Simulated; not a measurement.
A starting guess for Yb:

```
CELL_PARAMETERS angstrom
      0.00000     2.74500     2.74500
      2.74500     0.00000     2.74500
      2.74500     2.74500     0.00000
ATOMIC_POSITIONS crystal
  Yb 0.00000 0.00000 0.00000
```
Starting moments (μB, in the order of the atoms Yb): 1.0.

Question: What pressure does PBE (plane waves, PAW) find here?

Answer: -2.2 GPa.

Question: Cell and atoms are relaxed under the start's symmetry. What changes?

Answer: The volume shrinks by 13.9 % and the energy changes by -45 meV/atom; space group Fm-3m. Structure at the end of this first relaxation, on a coarse k-mesh:
```
CELL_PARAMETERS angstrom
      0.00000     2.61119     2.61119
      2.61119     0.00000     2.61119
      2.61119     2.61119     0.00000
ATOMIC_POSITIONS crystal
  Yb 0.00000 0.00000 0.00000
```

The PBE relaxation kept the symmetry of its start. The workflow began spin-polarised and lost its moments. The 4f shell is in the valence. No Hubbard U is applied. Scalar-relativistic: spin–orbit coupling is off unless named, which matters more the heavier the elements.

Potentials: the earlier of the program's two PAW sets.
